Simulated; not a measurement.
Zr$_{3}$O (R-3c), relaxed with r²SCAN (plane waves, PAW): a = b = 5.657 Å, c = 15.580 Å, α = β = 90.00°, γ = 120.00°.

| Property | Value |
|---|---|
| ΔH_f (eV/atom) | -1.52 |

### Question
The same phase is relaxed and computed with PBE in the same code. What are the cell and these values now?

### Answer
a = b = 5.659 Å, c = 15.629 Å, α = β = 90.00°, γ = 120.00°.

ΔH_f (eV/atom): -1.39

Standing as an ambient phase not checked: Zr3O, R-3c (Zr on 18e, O on 6b). All cells were relaxed under the symmetry of their starts (and spin orders); stability against distortions was not tested throughout. Rows with no word on spin ran without spin polarisation. Scalar-relativistic: spin–orbit coupling is off unless named, which matters more the heavier the elements.

Potentials: the later of the program's two PAW sets.

The program is a plane-wave DFT code.

Formation energies count from the lowest solids of the elements computed at the same level, not from gases.
